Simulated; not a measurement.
ZnInGaO₄ (an ordered model; in the real crystal Zn and Ga share their sites):
Space group R3m, hexagonal axes (No. 160); a = b = 3.278 Å, c = 25.484 Å, α = β = 90.00°, γ = 120.00°

| atom | site | symmetry | x | y | z |
|---|---|---|---|---|---|
| Zn | 3a | 3m | 0.0000 | 0.0000 | 0.2187 |
| In | 3a | 3m | 0.0000 | 0.0000 | 0.0028 |
| Ga | 3a | 3m | 0.0000 | 0.0000 | 0.7872 |
| O | 3a | 3m | 0.0000 | 0.0000 | 0.2949 |
| O | 3a | 3m | 0.0000 | 0.0000 | 0.7113 |
| O | 3a | 3m | 0.0000 | 0.0000 | 0.1212 |
| O | 3a | 3m | 0.0000 | 0.0000 | 0.8639 |
(The calculation used a cell of 7 atoms; values per cell refer to that cell.)

Relaxed at zero pressure with LDA in a plane-wave PAW code.

Question: The volume is raised by 9 % and shape and atoms relax at that volume. What pressure results, and how do the axes share the change?

Answer: -13.3 GPa; a 2.9 %, b 2.9 %, c 3.0 %; the energy rises by 46 meV/atom.

Question: The gap sampled on the k-mesh is 1.32 eV before. And after?

Answer: 0.98 eV.

Question: Give the new structure.

Answer: 
Space group R3m, hexagonal axes (No. 160); a = b = 3.372 Å, c = 26.250 Å, α = β = 90.00°, γ = 120.00°

```tsv
atom	site	symmetry	x	y	z
Zn	3a	3m	0.0000	0.0000	0.2187
In	3a	3m	0.0000	0.0000	0.0032
Ga	3a	3m	0.0000	0.0000	0.7870
O	3a	3m	0.0000	0.0000	0.2955
O	3a	3m	0.0000	0.0000	0.7112
O	3a	3m	0.0000	0.0000	0.1213
O	3a	3m	0.0000	0.0000	0.8632
```

The phase is kept; no other phase was compared at this pressure.

The cell was relaxed with LDA under the symmetry of its start. Spin–orbit coupling is left out wherever it is not named.

Potentials: the later of the program's two PAW sets.
